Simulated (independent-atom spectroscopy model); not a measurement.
Simulated without chemical shifts from Dirac-Slater cross sections, dipole angular factors and TPP-2M paths; analyser transmission is flat. The TPP-2M gap parameter is set to 0, which shortens the paths if the solid is an insulator. Listed are full shells bound by more than 14 eV, with kinetic energy above 150 eV and area above 1 % of the strongest (a doublet is listed only if both partners pass the cuts on binding and kinetic energy, and then whole if its stronger partner passes 1 %); Auger lines and the 2s levels of N, O and F are left out, and shallow levels are bands in real solids. Conditions: photon energy 1486.7 eV, 60° between source and analyser; density 7.642 g/cm³.

Q: Every element of the compound shows at least one peak. Which elements are present, and in what ratio?

| binding energy (eV) | relative intensity |
| --- | --- |
| 20.0 | 6.0 |
| 23.9 | 10.9 |
| 24.9 | 7.6 |
| 36.0 | 2.0 |
| 83.6 | 18.2 |
| 137.1 | 5.4 |
| 142.6 | 67.1 |
| 271.0 | 23.7 |
| 286.0 | 10.6 |
| 378.6 | 8.8 |
| 484.9 | 75.2 |
| 493.2 | 51.7 |
| 532.0 | 53.3 |
| 714.6 | 41.3 |
| 756.5 | 19.4 |
| 884.7 | 12.6 |
| 1189.6 | 100.0 |
| 1221.9 | 64.3 |

In this model the signal per atom, relative to the largest, is 1.00 for the peak at 1189.6, 0.752 for the peak at 484.9, 0.152 for the peak at 532.0.

A: Gd₂Sn₂O₇. Assignments: 20.0 Gd 5p, 23.9 Sn 4d5/2, 24.9 Sn 4d3/2, 36.0 Gd 5s, 83.6 Sn 4p, 137.1 Sn 4s, 142.6 Gd 4d, 271.0 Gd 4p3/2, 286.0 Gd 4p1/2, 378.6 Gd 4s, 484.9 Sn 3d5/2, 493.2 Sn 3d3/2, 532.0 O 1s, 714.6 Sn 3p3/2, 756.5 Sn 3p1/2, 884.7 Sn 3s, 1189.6 Gd 3d5/2, 1221.9 Gd 3d3/2. Intensity over signal per atom gives Gd 100.0/1.00 ≈ 100, Sn 75.2/0.752 ≈ 100, O 53.3/0.152 ≈ 350, in the ratio 2 : 2 : 7.
